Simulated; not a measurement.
**Question.** Each is relaxed and computed with an electronic-structure code at the PBEsol level (PAW). Which is the only one with a gap?
A. BW2, I4/mcm (B on 4a, W on 8h)
B. W2C, P-31m (W on 6k, C on 1a, C on 2d)
C. AlBW, Cmcm (W on 4c, Al on 4c, B on 4c)
D. WO3, P6/mmm (W on 3f, O on 6l, O on 3g)

**Answer.** D, WO3, P6/mmm (W on 3f, O on 6l, O on 3g). WO3: gap 0.61 eV (indirect); AlBW: metal; W2C: metal; BW2: metal. Standing as an ambient phase not checked: WO3, P6/mmm (W on 3f, O on 6l, O on 3g); AlBW, Cmcm (W on 4c, Al on 4c, B on 4c); W2C, P-31m (W on 6k, C on 1a, C on 2d); BW2, I4/mcm (B on 4a, W on 8h). All cells were relaxed under the symmetry of their starts (and spin orders); stability against distortions was not tested throughout. Rows with no word on spin ran without spin polarisation. Scalar-relativistic: spin–orbit coupling is off unless named, which matters more the heavier the elements.

Potentials: the later of the program's two PAW sets.
